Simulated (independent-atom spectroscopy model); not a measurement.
**X-ray reflectivity of La / Ti / SiC**

Simulated: specular X-ray reflectivity by Parratt recursion with Névot-Croce roughness and Henke factors; no beam divergence or background; θ is the grazing angle of incidence, not 2θ. Photon energy 17479.3 eV; layers from the top.

| layer | density (g/cm³) | thickness (nm) | roughness of its top (nm) |
| --- | --- | --- | --- |
| La | 5.31 | 18.1 | 0.3 |
| Ti | 4.03 | 5.12 | 0.6 |
| SiC | 3.21 | substrate | 0.94 |

(θ (°), log₁₀ R): (0.070, -0.02), (0.090, -0.03), (0.110, -0.05), (0.130, -0.14), (0.150, -0.53), (0.170, -1.29), (0.190, -1.44), (0.210, -1.64), (0.230, -1.88), (0.250, -2.07), (0.270, -2.31), (0.290, -2.47), (0.310, -2.46), (0.330, -2.53), (0.350, -2.78), (0.370, -3.06), (0.390, -3.03), (0.410, -2.96), (0.430, -3.07), (0.450, -3.32), (0.470, -3.49), (0.490, -3.45), (0.510, -3.44), (0.530, -3.53), (0.550, -3.68), (0.570, -3.80), (0.590, -3.85), (0.610, -3.88), (0.630, -3.90), (0.650, -3.97), (0.670, -4.08), (0.690, -4.20), (0.710, -4.24), (0.730, -4.23), (0.750, -4.25), (0.770, -4.36), (0.790, -4.49), (0.810, -4.54), (0.830, -4.53), (0.850, -4.55), (0.870, -4.62), (0.890, -4.73), (0.910, -4.80), (0.930, -4.83), (0.950, -4.84), (0.970, -4.88), (0.990, -4.95), (1.010, -5.04), (1.030, -5.09), (1.050, -5.11)

The reflectivity stays below one half from 0.15° on. Away from its ends the grid shows 2 minima deeper than 0.02 in log₁₀ R, and log₁₀ R is -5.1 at 1.05°.
